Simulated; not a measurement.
Zn4TeS3 in space group P-4m2 (No. 115; Pearson symbol tP8) under volume change, PBEsol (plane waves, PAW), shape and atoms relaxed at each volume.

```csv
V (Å³/atom),E − E(relaxed) (meV/atom),P (GPa),gap on the k-mesh (eV)
19.293,44.3,8.10,1.36
19.929,18.5,4.94,1.27
20.565,4.4,2.27,1.17
21.201,0.0,0.00,1.07
21.837,3.9,-1.92,0.97
22.473,14.9,-3.56,0.88
23.109,31.8,-4.94,0.78
```

Problem. What does a third-order Birch–Murnaghan fit give for V₀, B₀ and B′?

Solution. V₀ = 21.20 Å³/atom, B₀ = 69.5 GPa, B′ = 4.5.

Problem. How does the gap respond to pressure near equilibrium?

Solution. dE_g/d ln V ≈ -3.2 eV, so dE_g/dP = −(dE_g/d ln V)/B₀ ≈ 46 meV/GPa (for the gap sampled on this mesh).

The start of the workflow was typed in or built on a structure type; neither database checked (COD, Materials Project) lists it. Whether it is the stable phase at ambient conditions was not checked. The cell was relaxed with PBEsol under the symmetry of its start; whether a distortion lowers the energy is not shown. Scalar-relativistic: spin–orbit coupling is off unless named, which matters more the heavier the elements.

Potentials: the earlier of the program's two PAW sets. The files were generated under PBE; for other functionals the program regenerates the frozen cores, and for LDA and PBEsol the local potential too.
